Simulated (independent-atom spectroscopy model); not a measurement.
# X-ray reflectivity of Rh / GaAs

Calculated: specular X-ray reflectivity by Parratt recursion with Névot-Croce roughness and Henke factors; no beam divergence or background; θ is the grazing angle of incidence, not 2θ. Photon energy 6930.3 eV; layers from the top.

```csv
layer,density (g/cm³),thickness (nm),roughness of its top (nm)
Rh,12.23,23.1,0.17
GaAs,5.32,substrate,0.86
```

(θ (°), log₁₀ R): (0.100, -0.02), (0.150, -0.03), (0.200, -0.03), (0.250, -0.05), (0.300, -0.06), (0.350, -0.07), (0.400, -0.09), (0.450, -0.13), (0.500, -0.18), (0.550, -0.36), (0.600, -0.81), (0.650, -0.90), (0.700, -1.43), (0.750, -1.38), (0.800, -1.44), (0.850, -1.92), (0.900, -1.92), (0.950, -1.80), (1.000, -2.07), (1.050, -2.43), (1.100, -2.24), (1.150, -2.22), (1.200, -2.50), (1.250, -2.73), (1.300, -2.58), (1.350, -2.57), (1.400, -2.80), (1.450, -2.99), (1.500, -2.88), (1.550, -2.87), (1.600, -3.04), (1.650, -3.21), (1.700, -3.16), (1.750, -3.13), (1.800, -3.25), (1.850, -3.39), (1.900, -3.40), (1.950, -3.37), (2.000, -3.44), (2.050, -3.56), (2.100, -3.60), (2.150, -3.59), (2.200, -3.63), (2.250, -3.72), (2.300, -3.78), (2.350, -3.79), (2.400, -3.81), (2.450, -3.88), (2.500, -3.93), (2.550, -3.96), (2.600, -3.98), (2.650, -4.03), (2.700, -4.08), (2.750, -4.12), (2.800, -4.14), (2.850, -4.18), (2.900, -4.22), (2.950, -4.26), (3.000, -4.29), (3.050, -4.32)

The reflectivity stays below one half from 0.55° on. Away from its ends the grid shows 7 minima deeper than 0.02 in log₁₀ R, and log₁₀ R is -4.3 at 3.05°.
